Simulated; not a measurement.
Relaxed-ion elastic tensor of BeCo (CsCl type, Pm-3m) in GPa (Voigt order), PBEsol (plane waves, PAW); density 6.68 g/cm³, 8.45 Å³ per atom.

```
     1    2    3    4    5    6
-  ---  ---  ---  ---  ---  ---
1  337  149  149  0.0  0.0  0.0
2  149  337  149  0.0  0.0  0.0
3  149  149  337  0.0  0.0  0.0
4  0.0  0.0  0.0  163  0.0  0.0
5  0.0  0.0  0.0  0.0  163  0.0
6  0.0  0.0  0.0  0.0  0.0  163
```

### Question
Is the crystal mechanically stable?

### Answer
Yes: the smallest eigenvalue of C is 163 GPa.

### Question
Work out the Voigt, Reuss and Hill averages.

### Answer
K_V = 212, K_R = 212, K_H = 212; G_V = 135, G_R = 126, G_H = 131 GPa.

### Question
Give Young's modulus, Poisson's ratio, Pugh's ratio and the universal anisotropy index.

### Answer
E = 9KG/(3K + G) = 325 GPa; ν = 0.24; K/G = 1.62 (brittle by the Pugh limit of 1.75); A_U = 5G_V/G_R + K_V/K_R − 6 = 0.38.

### Question
Estimate the sound speeds and the Debye temperature.

### Answer
v_l = √((K + 4G/3)/ρ) = 7600 m/s, v_t = √(G/ρ) = 4420 m/s, mean 4910 m/s; Θ = (h/k)(3n/4πV)^(1/3) v_m = 717 K.

### Question
Give the Zener ratio and Young's modulus along [100], [110] and [111].

### Answer
A = 2C44/(C11 − C12) = 1.74; 1/E = S11 − 2(S11 − S12 − S44/2)Γ with Γ = 0, 1/4, 1/3 gives 245, 340, 389 GPa.

### Question
Solve the Christoffel equation for the three sound speeds along [100], [110], [111].

### Answer
Eigenvalues of C_ijkl n_j n_l equal ρv². In km/s, slowest first: [100] 4.94, 4.94, 7.10; [110] 3.75, 4.94, 7.80; [111] 4.18, 4.18, 8.02.

A made-up cell: these elements were put on the sites of a structure type; the Crystallography Open Database files this formula in space group No. 221, but the cells were not matched. Whether it is the stable phase at ambient conditions was not checked. Symmetry was held in the PBEsol relaxation; whether a distortion lowers the energy is not shown. Magnetic state: ferromagnetic, the only order run, not a proven ground state. The cell computed holds one magnetic atom, so no antiferromagnetic order was within reach. As this level gives no gap, shear constants depend on the k-mesh and smearing (Fermi–Dirac, 0.1 eV here).

Potentials: the earlier of the program's two PAW sets. The files were generated under PBE; for other functionals the program regenerates the frozen cores, and for LDA and PBEsol the local potential too.
